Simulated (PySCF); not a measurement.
## BeO (SMILES [Be]=[O]): values from several kinds of calculation

**Molecular properties.** Dipole moment: 6.43 D (B3LYP/def2-TZVPD, PySCF) [1]. Dipole moment: 6.76 D (M06-2X/def2-TZVPD, PySCF) [1]. Dipole moment: 5.98 D (PBE/def2-TZVPD, PySCF) [1]. Dipole moment: 6.32 D (r2SCAN/def2-TZVPD, PySCF) [1]. Dipole moment: 6.83 D (ωB97X/def2-TZVPD, PySCF) [1]. Highest occupied level: -7.23 eV (B3LYP/def2-TZVPD, PySCF) [1]. Highest occupied level: -8.83 eV (M06-2X/def2-TZVPD, PySCF) [1]. Highest occupied level: -6.18 eV (PBE/def2-TZVPD, PySCF) [1]. Highest occupied level: -6.29 eV (r2SCAN/def2-TZVPD, PySCF) [1]. Highest occupied level: -9.76 eV (ωB97X/def2-TZVPD, PySCF) [1]. Mean static polarisability: 27.9 bohr³ (B3LYP/def2-TZVPD, PySCF) [1]. Mean static polarisability: 24.8 bohr³ (M06-2X/def2-TZVPD, PySCF) [1]. Mean static polarisability: 30.8 bohr³ (PBE/def2-TZVPD, PySCF) [1]. Mean static polarisability: 29.2 bohr³ (r2SCAN/def2-TZVPD, PySCF) [1]. Mean static polarisability: 25.5 bohr³ (ωB97X/def2-TZVPD, PySCF) [1]. Orbital gap: 2.85 eV (B3LYP/def2-TZVPD, PySCF) [1]. Orbital gap: 5.33 eV (M06-2X/def2-TZVPD, PySCF) [1]. Orbital gap: 1.38 eV (PBE/def2-TZVPD, PySCF) [1]. Orbital gap: 2.05 eV (r2SCAN/def2-TZVPD, PySCF) [1]. Orbital gap: 7.92 eV (ωB97X/def2-TZVPD, PySCF) [1].

[1] gas phase, geometry B3LYP-D3(BJ)/def2-TZVPD.

Read each number with its level of theory.
